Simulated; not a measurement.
## Two inputs for CdSe with La replacing Cd

This input was run with an electronic-structure code:

```yaml
crystal:
  lattice:
    - [8.6, 0.0, 0.0]
    - [-4.3, 7.4478184726, 0.0]
    - [0.0, 0.0, 14.04]
  atoms:
    - { symbol: La, position: [0.1666666666, 0.3333333334, 0.0] }
    - { symbol: Cd, position: [0.1666666666, 0.3333333334, 0.5] }
    - { symbol: Cd, position: [0.1666666666, 0.8333333334, 0.0] }
    - { symbol: Cd, position: [0.1666666666, 0.8333333334, 0.5] }
    - { symbol: Cd, position: [0.6666666666, 0.3333333334, 0.0] }
    - { symbol: Cd, position: [0.6666666666, 0.3333333334, 0.5] }
    - { symbol: Cd, position: [0.6666666666, 0.8333333334, 0.0] }
    - { symbol: Cd, position: [0.6666666666, 0.8333333334, 0.5] }
    - { symbol: Cd, position: [0.3333333334, 0.1666666666, 0.25] }
    - { symbol: Cd, position: [0.3333333334, 0.1666666666, 0.75] }
    - { symbol: Cd, position: [0.3333333334, 0.6666666666, 0.25] }
    - { symbol: Cd, position: [0.3333333334, 0.6666666666, 0.75] }
    - { symbol: Cd, position: [0.8333333334, 0.1666666666, 0.25] }
    - { symbol: Cd, position: [0.8333333334, 0.1666666666, 0.75] }
    - { symbol: Cd, position: [0.8333333334, 0.6666666666, 0.25] }
    - { symbol: Cd, position: [0.8333333334, 0.6666666666, 0.75] }
    - { symbol: Se, position: [0.1666666666, 0.3333333334, 0.1925] }
    - { symbol: Se, position: [0.1666666666, 0.3333333334, 0.6925] }
    - { symbol: Se, position: [0.1666666666, 0.8333333334, 0.1925] }
    - { symbol: Se, position: [0.1666666666, 0.8333333334, 0.6925] }
    - { symbol: Se, position: [0.6666666666, 0.3333333334, 0.1925] }
    - { symbol: Se, position: [0.6666666666, 0.3333333334, 0.6925] }
    - { symbol: Se, position: [0.6666666666, 0.8333333334, 0.1925] }
    - { symbol: Se, position: [0.6666666666, 0.8333333334, 0.6925] }
    - { symbol: Se, position: [0.3333333334, 0.1666666666, 0.4425] }
    - { symbol: Se, position: [0.3333333334, 0.1666666666, 0.9425] }
    - { symbol: Se, position: [0.3333333334, 0.6666666666, 0.4425] }
    - { symbol: Se, position: [0.3333333334, 0.6666666666, 0.9425] }
    - { symbol: Se, position: [0.8333333334, 0.1666666666, 0.4425] }
    - { symbol: Se, position: [0.8333333334, 0.1666666666, 0.9425] }
    - { symbol: Se, position: [0.8333333334, 0.6666666666, 0.4425] }
    - { symbol: Se, position: [0.8333333334, 0.6666666666, 0.9425] }
total_charge: 1
kpoints:
  mp_grid: { grid: [3, 3, 2] }
scf:
  occupations: { method: fermi_dirac, width: 0.01 }
  mixing: { preconditioner: resta }
hamiltonian:
  xc: pbe
  pseudopotentials: { kind: paw }
output:
  forces: true
  stress: true
  populations: true
  efg: { quadrupole_moments_barn: { La: 0.206 }, contact_densities: true }
  write_density: true
  write_potential: true
  elf: true
  volumetric_format: npy
```

It converged. Of its output the block on the nuclei alone is shown, without the SCF iterations, energies, forces and stress (one atom of each set, the first 14 sets):

```
--- PAW observables at the nuclei: V_zz in 10²¹ V/m², potentials from the cell's mean, atoms counted from 1 ---
  atom   1  La V_zz =    +2.617501   η = 0.0000   by run symmetry: allowed   C_q = +13.0379 MHz
            electrostatic potential = -9872.326628 V   contact ρ = 2247091.616643 e/Å³
  atom   2  Cd V_zz =    +4.196183   η = 0.0000   by run symmetry: allowed
            electrostatic potential = -7704.699427 V   contact ρ = 1035909.399396 e/Å³
  atom   3  Cd V_zz =    -1.978513   η = 0.3387   by run symmetry: allowed
            electrostatic potential = -7704.235041 V   contact ρ = 1035908.404748 e/Å³
  atom   4  Cd V_zz =    +3.491172   η = 0.0427   by run symmetry: allowed
            electrostatic potential = -7704.738967 V   contact ρ = 1035909.194970 e/Å³
  atom   9  Cd V_zz =    +1.899957   η = 0.8942   by run symmetry: allowed
            electrostatic potential = -7704.471098 V   contact ρ = 1035908.946630 e/Å³
  atom  10  Cd V_zz =    +5.714624   η = 0.0227   by run symmetry: allowed
            electrostatic potential = -7704.520144 V   contact ρ = 1035909.895955 e/Å³
  atom  15  Cd V_zz =    +2.120576   η = 0.0000   by run symmetry: allowed
            electrostatic potential = -7704.595759 V   contact ρ = 1035909.176370 e/Å³
  atom  16  Cd V_zz =    +3.870464   η = 0.0000   by run symmetry: allowed
            electrostatic potential = -7704.641376 V   contact ρ = 1035909.624429 e/Å³
  atom  17  Se V_zz =   -15.955140   η = 0.0000   by run symmetry: allowed
            electrostatic potential = -4710.105182 V   contact ρ = 262874.293925 e/Å³
  atom  18  Se V_zz =    -0.670782   η = 0.0000   by run symmetry: allowed
            electrostatic potential = -4710.180919 V   contact ρ = 262876.617553 e/Å³
  atom  19  Se V_zz =    +1.150185   η = 0.6183   by run symmetry: allowed
            electrostatic potential = -4710.130161 V   contact ρ = 262876.291851 e/Å³
  atom  20  Se V_zz =    -1.693837   η = 0.6181   by run symmetry: allowed
            electrostatic potential = -4710.276824 V   contact ρ = 262876.239640 e/Å³
  atom  25  Se V_zz =    +0.511084   η = 0.5688   by run symmetry: allowed
            electrostatic potential = -4710.340789 V   contact ρ = 262876.170359 e/Å³
  atom  26  Se V_zz =   -15.487860   η = 0.2205   by run symmetry: allowed
            electrostatic potential = -4710.054593 V   contact ρ = 262875.209603 e/Å³
```

**Question.** Can these gradients be trusted, and how do they compare with a run on standard settings?

**Answer.** They agree with the standard run. Against the standard input the change is `scf.mixing.preconditioner`: not typed → resta. A site carries the number of its first atom; V_zz in 10²¹ V/m².

| site | atom | V_zz standard | η standard | V_zz here | η here |
| --- | --- | --- | --- | --- | --- |
| La | 1 | 2.62 | 0.00 | 2.62 | 0.00 |
| Cd2 | 2 | 4.20 | 0.00 | 4.20 | 0.00 |
| Cd3 | 3 | -1.98 | 0.34 | -1.98 | 0.34 |
| Cd4 | 4 | 3.49 | 0.04 | 3.49 | 0.04 |
| Cd9 | 9 | 1.90 | 0.89 | 1.90 | 0.89 |
| Cd10 | 10 | 5.71 | 0.02 | 5.71 | 0.02 |
| Cd15 | 15 | 2.12 | 0.00 | 2.12 | 0.00 |
| Cd16 | 16 | 3.87 | 0.00 | 3.87 | 0.00 |
| Se17 | 17 | -15.96 | 0.00 | -15.96 | 0.00 |
| Se18 | 18 | -0.67 | 0.00 | -0.67 | 0.00 |
| Se19 | 19 | 1.15 | 0.62 | 1.15 | 0.62 |
| Se26 | 26 | -15.49 | 0.22 | -15.49 | 0.22 |

All printed values agree. The table leaves out 4 of the 16 sites, with |V_zz| up to 4.54; their tensors move by 0.00 at most along any direction. Mixing, solver and start steer the path to self-consistency, not the state that is reached here. SCF iterations: 9 and 9.

On the reference run: The defect repeats with the cell of 32 atoms, so it feels its images: sites between two images don't show the values beside a lone defect, and zeros or small values of η there can come from the images' arrangement. Cd and Se carry a gradient in the pure host already, so the values there aren't the defect's effect alone. A uniform background compensates the cell's charge. Without spin–orbit coupling (the program notes it for Cd and La) the gradients can shift by some per cent, and by up to a factor of two as the program warns. With a gap of 0.8 eV on this mesh, small gradients can still move by 0.1 × 10²¹ V/m² or more as the k-mesh gets denser. The neighbours have not yet relaxed around the defect (largest force 2.4 eV/Å), and relaxing can change the values around it severalfold.

Of two timed runs behind this (inputs of 32 atoms), the shorter needed 83 s of wall time and the longer 90 s, on 4 threads of AMD EPYC 7B13 (Zen 3). Launch command: `dft run input.yaml --threads 4 --pin off --max-ram 8192MiB --backend cpu --events-out ev --progress --plain --runs-dir out`. The machines were shared, and the program was a development build.
